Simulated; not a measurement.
FeS$_{2}$:
Space group Pnnm (No. 58); a = 4.335 Å, b = 5.294 Å, c = 3.320 Å, α = β = γ = 90.00°

```csv
atom,site,symmetry,x,y,z
Fe,2a,..2/m,0.0000,0.0000,0.0000
S,4g,..m,0.2078,0.3739,0.0000
```

Relaxed with the unnamed program at the LDA level (PAW). Indices refer to the conventional cell of Pnnm, a = 4.3345 Å, b = 5.2943 Å, c = 3.3198 Å, α = β = γ = 90.00°.

### Question
Simulate the powder diffraction pattern (Cu Kα, λ = 1.54184 Å; lines above 1 %) up to 2θ = 90°.

### Answer
Simulated powder pattern, Cu Kα, λ = 1.54184 Å (kinematic, ideal powder, no thermal factors, no anomalous dispersion; the 30 strongest lines at most, above 1 %, up to 2θ = 90°):

| 2θ (°) | d (Å) | I/Imax (%) | hkl |
|---|---|---|---|
| 26.58 | 3.354 | 72 | (110) |
| 31.82 | 2.813 | 3.1 | (011) |
| 33.86 | 2.647 | 29 | (020) |
| 34.02 | 2.636 | 100 | (101) |
| 38.14 | 2.359 | 49 | (111) |
| 39.91 | 2.259 | 42 | (120) |
| 45.21 | 2.006 | 3.9 | (210) |
| 48.76 | 1.868 | 40 | (121) |
| 53.37 | 1.717 | 83 | (211) |
| 54.74 | 1.677 | 14 | (220) |
| 55.35 | 1.660 | 29 | (002) |
| 56.28 | 1.634 | 19 | (130) |
| 59.30 | 1.558 | 34 | (031) |
| 62.00 | 1.497 | 5.6 | (221) |
| 62.42 | 1.488 | 12 | (112) |
| 63.43 | 1.466 | 9.1 | (131) |
| 66.49 | 1.406 | 7.1 | (022) |
| 67.16 | 1.394 | 17 | (310) |
| 70.38 | 1.338 | 14 | (122) |
| 73.72 | 1.285 | 3.3 | (311) |
| 74.15 | 1.279 | 1.7 | (212) |
| 74.87 | 1.268 | 3.1 | (320) |
| 81.19 | 1.185 | 8.0 | (321) |
| 81.35 | 1.183 | 3.8 | (141) |
| 81.61 | 1.180 | 7.9 | (222) |
| 82.90 | 1.165 | 11 | (132) |
| 86.08 | 1.130 | 14 | (240) |

Symmetry was held in the LDA relaxation; phonons on a q-mesh show no instability. No spin polarisation was allowed.

Potentials: the later of the program's two PAW sets.
